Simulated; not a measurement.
Nb (bcc (W type)), relaxed and computed with several functionals (plane waves, PAW).

```json
[
 {"functional": "PBEsol", "a (Å)": "[?]", "B₀ by P(V) fit (GPa)": "[?]"},
 {"functional": "PBE", "a (Å)": "3.309", "B₀ by P(V) fit (GPa)": "168"},
 {"functional": "r²SCAN", "a (Å)": "3.302", "B₀ by P(V) fit (GPa)": "172"}
]
```

Some entries are withheld; supply them.


- PBEsol, a (Å): 3.270
- PBEsol, B₀ by P(V) fit (GPa): 181

All cells were relaxed under the symmetry of their starts (and spin orders); stability against distortions was not tested throughout. Rows with no word on spin ran without spin polarisation. Scalar-relativistic: spin–orbit coupling is off unless named, which matters more the heavier the elements.

Potentials: the earlier of the program's two PAW sets. The files were generated under PBE; for other functionals the program regenerates the frozen cores, and for LDA and PBEsol the local potential too.

The program is a plane-wave DFT code.
